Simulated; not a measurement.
K₂S:
```
K2S
1.0
    0.00000     3.70313     3.70313
    3.70313     0.00000     3.70313
    3.70313     3.70313     0.00000
K S
2 1
Direct
  0.25000   0.25000   0.25000
  0.75000   0.75000   0.75000
  0.00000   0.00000   0.00000
```

Relaxed with r²SCAN. Plane-wave PAW r²SCAN gives a gap of 2.75 eV.

Task: What gap does HSE06 give on the same cell (PAW)?

Result: 3.31 eV, 0.56 eV more. The hybrid was solved on a coarser mesh and at special points; its gap is the smallest among all of these.

```csv
k,v1 r²SCAN,c1 r²SCAN,v1 HSE06,c1 HSE06
Γ,-0.20,2.75,-0.19,3.31
X,0.00,3.71,[?],[?]
L,-0.07,4.95,[?],[?]
W,-0.02,3.93,[?],[?]
K,-0.01,3.94,[?],[?]
```

Task: Top valence (v1) and lowest conduction level (c1) in eV from each method's valence maximum (which need not be a listed point): supply the withheld HSE06 values.

Result: 
- K, v1 HSE06: -0.01
- K, c1 HSE06: 4.69
- X, v1 HSE06: 0.00
- X, c1 HSE06: 4.45
- L, v1 HSE06: -0.06
- L, c1 HSE06: 5.73
- W, v1 HSE06: -0.02
- W, c1 HSE06: 4.68

Cost on shared cores: the r²SCAN run (SCF on a 7×7×7 mesh, then bands and DOS) around 16 core-seconds (rough), the HSE06 run (SCF on 5×5×5, then a few points) around 100 core-seconds (rough); the tasks are unlike.

Space group Fm-3m (anti-fluorite). The cell was relaxed with r²SCAN under the symmetry of its start; of distortions, only those at the zone centre were tested.

Potentials: the later of the program's two PAW sets.
